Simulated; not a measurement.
A run. Input:

Input:
```yaml
crystal:
  lattice:
    - [0.0, 2.357271, 2.357271]
    - [2.357271, 0.0, 2.357271]
    - [2.357271, 2.357271, 0.0]
  atoms:
    - { symbol: N, position: [0.0, 0.0, 0.0] }
    - { symbol: Y, position: [0.5, 0.5, 0.5] }
kpoints:
  mp_grid: { grid: [9, 9, 9] }
basis: { xc_grid: 2 }
hamiltonian:
  xc: pbe
  pseudopotentials: { kind: paw }
scf:
  occupations: { method: gaussian, width: 0.05 }
relax:
  f_tol: 0.02
  max_steps: 150
  cell: {}
output: { eigenvalues: true }
```

Output (shortened):

```
Pseudopotential: N, paw, valence charge 5
Pseudopotential: Y, paw, valence charge 11
Functional definition: PBE
Crystal: 2 atoms, lattice volume = 26.197 Å³
Basis set: ecut = 420 eV, 531 PW (Γ), exchange–correlation on 48×48×48 points (8 copies of the dense FFT grid, shifted against one another)
Bands: 12, of which v1, the nominal top of the filled ones, is band 8 counted from 1 (7 counted from 0)
Symmetry: 48 space group operations
Space group: Fm-3m (ITA 225), of the structure as read, at distance tolerance 3.0e-5 Å
k-points: 35 of 729
SCF 1 converged in 6 iterations: F = -4235.850860 eV  dr2 = 7.28e-9
relax step   1: F+E_penalty+E_count = -4235.85085955 eV  Δ(F+E_penalty+E_count) = +0.000e0 eV  max|allowed force component| = 0.0 eV/Å  Δτ_max = 0.0000 Å  P = +24.464 GPa  Ω = 26.197 Å³  (6 SCF iters, dr2 threshold 1.00e-7 eV, accepted)
Crystal: 2 atoms, lattice volume = 30.219 Å³
Basis set: ecut = 420 eV, 609 PW (Γ), exchange–correlation on 48×48×48 points (8 copies of the dense FFT grid, shifted against one another)
the search or the solves at the SCF's close seem to have found levels that the self-consistency loop had missed (the run counts 1) …
SCF 2 converged in 6 iterations: F = -4236.057136 eV  dr2 = 1.67e-10
relax step   2: F+E_penalty+E_count = -4236.05713578 eV  Δ(F+E_penalty+E_count) = -2.063e-1 eV  max|allowed force component| = 0.0 eV/Å  Δτ_max = 0.0000 Å  P = -4.217 GPa  Ω = 30.219 Å³  energy of the carried Pulay correction = -7.377e-3 eV  (6 SCF iters, dr2 …
Crystal: 2 atoms, lattice volume = 29.552 Å³
Basis set: ecut = 420 eV, 561 PW (Γ), exchange–correlation on 48×48×48 points (8 copies of the dense FFT grid, shifted against one another)
the search or the solves at the SCF's close seem to have found levels that the self-consistency loop had missed (the run counts 1) …
SCF 3 converged in 6 iterations: F = -4236.068640 eV  dr2 = 7.46e-13
relax step   3: F+E_penalty+E_count = -4236.06864017 eV  Δ(F+E_penalty+E_count) = -1.150e-2 eV  max|allowed force component| = 0.0 eV/Å  Δτ_max = 0.0000 Å  P = -0.696 GPa  Ω = 29.552 Å³  energy of the carried Pulay correction = -6.227e-3 eV  (6 SCF iters, dr2 …
Crystal: 2 atoms, lattice volume = 29.429 Å³
SCF 4 converged in 6 iterations: F = -4236.069123 eV  dr2 = 2.77e-14
relax step   4: F+E_penalty+E_count = -4236.06912343 eV  Δ(F+E_penalty+E_count) = -4.833e-4 eV  max|allowed force component| = 0.0 eV/Å  Δτ_max = 0.0000 Å  P = -0.005 GPa  Ω = 29.429 Å³  energy of the carried Pulay correction = -6.013e-3 eV  (6 SCF iters, dr2 …
Crystal: 2 atoms, lattice volume = 29.429 Å³
SCF 5 converged in 6 iterations: F = -4236.079857 eV  dr2 = 2.48e-13
relax step   5: F+E_penalty+E_count = -4236.07985700 eV  Δ(F+E_penalty+E_count) = -1.073e-2 eV  max|allowed force component| = 0.0 eV/Å  Δτ_max = 0.0000 Å  P = +0.510 GPa  Ω = 29.429 Å³  stress off target by 5.10e-1 GPa  SCF on the basis re-selected at this …
Crystal: 2 atoms, lattice volume = 29.520 Å³
SCF 6 converged in 6 iterations: F = -4236.079844 eV  dr2 = 2.07e-14
relax step   6: F+E_penalty+E_count = -4236.07984415 eV  Δ(F+E_penalty+E_count) = +1.285e-5 eV  max|allowed force component| = 0.0 eV/Å  Δτ_max = 0.0000 Å  P = +0.015 GPa  Ω = 29.520 Å³  energy of the carried Pulay correction = -1.603e-4 eV  (6 SCF iters, dr2 …
Crystal: 2 atoms, lattice volume = 29.520 Å³
SCF 7 converged in 8 iterations: F = -4236.079956 eV  dr2 = 5.44e-19
relax step   7: F+E_penalty+E_count = -4236.07995588 eV  Δ(F+E_penalty+E_count) = -1.117e-4 eV  max|allowed force component| = 0.0 eV/Å  Δτ_max = 0.0000 Å  P = +0.018 GPa  Ω = 29.520 Å³  stress off target by 1.83e-2 GPa  SCF on the basis re-selected at this …
SCF converged after 8 iterations
Stability not checked: this state was not tested for a lower state beside it, because too few of the mixer's solves of this state at the end of the SCF gave a …
Free energy (F): -4236.079956 eV
Harris-Foulkes:  -4236.079956 eV  (|F-HF|=9.09e-13)
Internal energy: -4236.079956 eV  (E = F + TS)
E sigma→0 (E₀):  -4236.079956 eV
Entropy (-TS):    0.000000 eV ( 0.000 meV/atom)
Fermi energy:    11.958143 eV
--- Per-component energies (eV) ---
  E_band       = -52.515695
  E_kinetic    = 436.839212
  E_local      = -609.304911  (includes V_loc(G=0)·N_el)
  E_nonlocal   = 94.701970
  E_hartree    = 187.605850
  E_xc         = -235.542936
  E_vxc        = -278.263824  (∫ρ·V_xc dr)
  E_paw        = -2952.085689  (= ΣΔE_a)
  E_vpaw       = -71.699936  (= ΣTr[D̂ρ^β])
  E_aug_tail   = 0.000096  (compensation charges beyond the density's cutoff)
  E_ewald      = -1158.293546
  E_smearing   =  0.000000  (= −TS)
  E_closure    = 0.000000  (closes the sum)
  Σ components = -4236.079956   (vs F -4236.079956, Δ=0.00e0)
--- Forces (eV/Å), atoms counted from 1 ---
  atom   1  N      0.00000000     0.00000000     0.00000000
  atom   2  Y      0.00000000     0.00000000     0.00000000
  max |Σ_I F_I| component: 0.0 eV/Å
--- Stress (GPa, compression-positive) ---
        0.018252       0.000000       0.000000
        0.000000       0.018252       0.000000
        0.000000       0.000000       0.018252
  P = ⅓ Tr σ = 0.0183 GPa (0.183 kbar)
--- Band table (eV; the first three rows and the last of 35) ---
  k-point 0: bands = ["-29.0164", "-8.6785", "-8.6785", "-8.6785", "-1.0362", "11.8271", "11.8271", "11.8271", "14.9547", "14.9547", "14.9547", "15.9017"]
  k-point 1: bands = ["-29.0032", "-8.8232", "-8.6881", "-8.6881", "-0.8322", "11.0847", "11.4242", "11.4242", "15.0431", "15.2510", "15.2510", "16.5997"]
  k-point 2: bands = ["-28.9695", "-9.1647", "-8.7123", "-8.7123", "-0.3289", "9.7436", "10.6593", "10.6593", "15.3356", "16.0265", "16.0265", "17.9626"]
  k-point 34: bands = ["-28.8679", "-9.3376", "-9.1950", "-9.0199", "-0.1167", "9.5916", "10.2232", "10.3217", "15.2996", "16.4378", "19.0784", "19.5120"]
--- Relaxed structure (5 steps of the walk, 5 accepted, 2 SCFs on fresh bases) ---
  F+E_penalty+E_count = -4236.07995588 eV   max|allowed force component| = 0.0 eV/Å   (the final SCF, on the basis selected at the relaxed cell)
  cell:  # Å, volume = 29.5196 Å³
    - [0.0, 2.452977299929227, 2.452977299929227]
    - [2.452977299929227, 0.0, 2.452977299929227]
    - [2.452977299929227, 2.452977299929227, 0.0]
  atoms:
    - { symbol: N, position: [0.0, 0.0, 0.0] }
    - { symbol: Y, position: [0.5, 0.5, 0.5] }
```

Cost: around 8 core-seconds (rough) on shared cores.

The cell was relaxed with PBE under the symmetry of its start. No spin polarisation was allowed. Scalar-relativistic: spin–orbit coupling is off unless named, which matters more the heavier the elements.

Potentials: the later of the program's two PAW sets.

The program is a plane-wave DFT code.
